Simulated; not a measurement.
Input:

Ti2N:
```xyz
6
Lattice="-2.0530 2.0530 4.3872 2.0530 -2.0530 4.3872 2.0530 2.0530 -4.3872" Properties=species:S:1:pos:R:3 pbc="T T T"
Ti     0.0000     2.0530     4.2230
Ti     0.0000     0.0000     2.0294
Ti     0.0000     0.0000     6.7449
Ti     0.0000     2.0530     0.1642
N      0.0000     2.0530     2.1936
N      0.0000     0.0000     0.0000
```

This is the PBEsol-relaxed structure.

Task: All from PBEsol (plane waves, PAW), unless another level is named. Give the bulk modulus (Birch–Murnaghan fit).

Result: 1900 kbar.

Task: What about the highest zone-centre frequency?

Result: 651 cm⁻¹.

Space group I4_1/amd (anti-anatase). The workflow started from a Materials Project entry (that database holds measured and hypothetical structures alike); the Crystallography Open Database files this formula in space group No. 141, but the cells were not matched. Its standing as an ambient phase is unchecked. The cell was relaxed with PBEsol under the symmetry of its start; of distortions, only those at the zone centre were tested. The run is not spin-polarised. As this level gives no gap, phonon frequencies hold no LO–TO term and depend on the k-mesh and smearing (Fermi–Dirac, 0.1 eV here).

Potentials: the later of the program's two PAW sets.
